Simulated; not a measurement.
The relaxed structure here is a generated cell of SiW3: the first start was made by placing the elements on the sites of a structure type, and the end was not matched to a known phase here, so it may be hypothetical.

The end point of a relaxation of SiW₃. Space group P6₃22 (No. 182), AFLOW prototype AB3_hP8_182_c_g (as in Fe3C). All values below come from r2SCAN (plane waves to 500 eV, PAW, scalar-relativistic).

Space group P6₃22 (No. 182); a = b = 5.802 Å, c = 4.724 Å, α = β = 90.00°, γ = 120.00°

```tsv
atom	site	symmetry	x	y	z
W	6g	.2.	0.0000	0.2667	0.0000
Si	2c	3.2	0.3333	0.6667	0.2500
```

| Property | Value |
|---|---|
| Volume per atom | 17.22 Å³ |
| Density | 13.98 g/cm³ |
| Band gap | no gap (metallic) |
| Density of states at the Fermi level | about 0.61 states/eV/atom (0.05 eV Fermi–Dirac broadening, 9×9×10 k-mesh) |
| Shortest distances | Si–W 2.46 Å; W–W 2.68 Å |
| k-mesh | 9×9×10 |

Band energies at high-symmetry points (eV from the Fermi level; labels of this space group; no spin-orbit coupling), from −5 eV up to 1.8 eV:

| point | energies |
|---|---|
| Γ | -4.87 -4.57 -4.55 -4.55 -3.76 -3.76 -3.06 -2.94 -2.94 -2.39 -2.21 -1.66 -1.66 -1.39 -1.39 -1.18 -0.51 0.22 0.22 0.47 0.47 1.62 1.62 1.77 |
| M | -4.47 -4.43 -4.34 -4.13 -3.70 -3.55 -3.35 -3.02 -2.75 -2.55 -2.47 -2.28 -1.90 -1.45 -1.20 -1.12 0.11 0.41 0.60 0.64 0.82 1.14 1.41 1.66 |
| K | -4.71 -4.71 -3.92 -3.78 -3.78 -3.28 -3.28 -2.92 -2.83 -2.83 -2.47 -2.29 -2.01 -2.01 -1.14 -1.14 0.46 0.49 0.75 0.75 0.92 0.92 1.32 1.32 |
| A | -4.65 -4.65 -4.20 -4.20 -3.33 -3.33 -2.57 -2.57 -2.10 -2.10 -2.06 -2.06 -1.93 -1.93 -0.05 -0.05 0.35 0.35 0.45 0.45 1.80 1.80 |
| L | -4.42 -4.42 -4.24 -4.24 -3.48 -3.48 -3.05 -3.05 -2.71 -2.71 -1.81 -1.81 -1.02 -1.02 -0.08 -0.08 0.26 0.26 1.19 1.19 1.58 1.58 |
| H | -4.53 -4.53 -4.28 -4.28 -3.44 -3.44 -3.11 -3.11 -2.39 -2.39 -2.34 -2.34 -0.88 -0.88 -0.24 -0.24 0.46 0.46 1.13 1.13 1.70 1.70 |

No spin polarisation in the result.

The run could not lower the symmetry of its start; a shaken copy of this end point relaxes with r2SCAN to P6₃/mmc (No. 194), 0.56 eV/atom lower.
